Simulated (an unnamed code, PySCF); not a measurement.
A design asks for orbital gap 5 to 7.9 eV (r2SCAN/def2-TZVPD, PySCF); vertical ionisation energy (to the doublet) 8.8 to 13 eV (CCSD(T)/CBS(def2-TZVPPD,def2-QZVPPD), the unnamed code). Which of the computed substances qualify?

Several could match; the one computed here: 

| substance | orbital gap | vertical ionisation energy (to the doublet) | conditions |
|---|---|---|---|
| H3BrSi (SMILES [SiH3]Br) | 6.53 eV | 11.13 eV | gas phase, geometry B3LYP-D3(BJ)/def2-TZVP; geometry B3LYP-D3(BJ)/def2-TZVP (unnamed code). Frozen core, no spin-orbit coupling |

Stability and synthesis are not judged here.
